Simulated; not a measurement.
CaTiO$_{3}$ in space group R-3c (No. 167; Ca on 6a, Ti on 6b, O on 18e) at seven volumes, plane-wave PAW PBE, shape and atoms relaxed at each. One row is withheld.

```
V (Å³/atom)  P (GPa)  gap on the k-mesh (eV)
-----------  -------  ----------------------
10.433         19.87                    2.44
10.777             ?                       ?
11.121          5.63                    2.39
11.465          0.00                    2.34
11.809         -4.82                    2.28
12.153         -8.95                    2.20
12.497        -12.46                    2.11
```

Q: Fit the shown pressures and predict the withheld one.

A: Third-order Birch–Murnaghan: P = (3/2)B₀(x^(7/2) − x^(5/2))[1 + (3/4)(B′ − 4)(x − 1)] with x = (V₀/V)^(2/3). Least squares on the six rows gives V₀ = 11.465 Å³/atom, B₀ = 173.1 GPa, B′ = 4.16. At V = 10.777, x = 1.0421 and P = 12.19 GPa. The run itself gave 12.20 GPa.

Q: Do the same for the gap.

A: A parabola in y = ln(V/V₀) gives E_g = 2.34 + (-1.9)y + (-9)y² eV; at y = -0.0619 that is 2.42 eV. The run gave 2.42 eV.

The start of the workflow was typed in or built on a structure type; neither database checked (COD, Materials Project) lists it. COD files the formula under space group No. 11, 62, 65, 140, 221. Its standing as an ambient phase is unchecked. The PBE relaxation kept the symmetry of its start; its stability against distortions is not shown here. The workflow began spin-polarised and lost its moments.

Potentials: the earlier of the program's two PAW sets.
